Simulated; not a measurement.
The relaxed structure here is a generated cell of Ni: the first start was made by placing the elements on the sites of a structure type, and the end was not matched to a known phase here, so it may be hypothetical. Known forms of Ni include space group No. 225.

One stationary structure of Ni. Level of theory: PBE (plane waves to 420 eV, PAW, scalar-relativistic).

```xyz
2
Lattice="0.0000 2.5502 2.5502 2.5502 0.0000 2.5502 2.5502 2.5502 0.0000" Properties=species:S:1:pos:R:3 pbc="T T T"
Ni     3.8254     3.8254     3.8254
Ni     2.5502     2.5502     2.5502
```

Question: Find the space group and the Wyckoff positions (tolerance 0.01 Å).

Answer: Space group Fd-3m, origin choice 1 (No. 227); a = b = c = 5.1005 Å, α = β = γ = 90.00°

```json
[
 {"atom": "Ni", "site": "8a", "symmetry": "-43m", "x": "0.0000", "y": "0.0000", "z": "0.0000"}
]
```

This is the diamond type.

Question: Give the shortest distances between elements (the closest pairs, up to four, under 3.6 Å).

Answer: Ni–Ni 2.21 Å.

```json
{
  "volume_per_atom": "16.59 Å³",
  "density": "5.88 g/cm³",
  "band_gap": "zero (metallic)",
  "Density of states at the Fermi level": "about 1.8 states/eV/atom (0.05 eV Fermi–Dirac broadening, 16×16×16 k-mesh)",
  "magnetic_moment": "net 0.80 μB/atom, ferromagnetic"
}
```

Spin state reached: ferromagnetic (net 0.80 μB/atom), from parallel starting moments; other spin orders were not run from this start.

The run could not lose the symmetry of its start, so the end can be a saddle point.

All atoms sit on sites fixed by symmetry, so only the cell could relax.
